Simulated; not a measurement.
# How far is this AlNi₃ from the hull?

Level of theory: DFT PBE, scalar-relativistic, plane waves, PAW. Settings: cutoff 420 eV, Γ-centred meshes spaced at most about 0.3 Å⁻¹, and about 0.25 Å⁻¹ or finer for metals (2π included), Gaussian smearing. Spin is collinear in cells that carry moments; the others ran without spin or lost their moments.

Energies over the elements count from the elements' standard structures at the same level, with no fitted energy shifts.

Temperature and zero-point effects are left out. The magnetic state reached may not be the lowest.

The competitors are the elements and 8 reference phases of this chemical system (from databases or known types: Al2Ni3, Al3Ni, Al3Ni2, Al3Ni5, Al4Ni3, AlNi, AlNi2, AlNi3), relaxed at the same level; other known phases may be missing.

The candidate was reached from: Al and Ni ordered on bcc sites.

```cif
data_structure
_symmetry_space_group_name_H-M 'R-3m:H'
_symmetry_Int_Tables_number 166
_cell_length_a 7.9266
_cell_length_b 7.9266
_cell_length_c 2.5395
_cell_angle_alpha 90.000
_cell_angle_beta 90.000
_cell_angle_gamma 120.000
_cell_volume 138.18
loop_
_atom_site_label
_atom_site_type_symbol
_atom_site_symmetry_multiplicity
_atom_site_Wyckoff_symbol
_atom_site_fract_x
_atom_site_fract_y
_atom_site_fract_z
_atom_site_occupancy
Al1 Al 3 b 0.00000 0.00000 0.50000 1
Ni1 Ni 9 d 0.66667 0.83333 0.83333 1
```

Task: Where does it stand against these competitors?

Result: Not the lowest form: another structure of the same formula lies lower. Its formation energy is -0.249 eV/atom. The lowest competing phase at this composition is this:

| phase | space group | source | share of atoms | ΔE_f (eV/atom) |
| --- | --- | --- | --- | --- |
| AlNi3 | Pm-3m (No. 221) | Materials Project | 1.0000 | -0.431 |

The candidate lies 182 meV/atom above this phase. The candidate matches no cell in the subsets of the Crystallography Open Database and the Materials Project at hand. It is metastable at best. Shaken at random and relaxed again on a coarse mesh it fell by about 109 meV/atom, so it probably isn't a firm minimum.
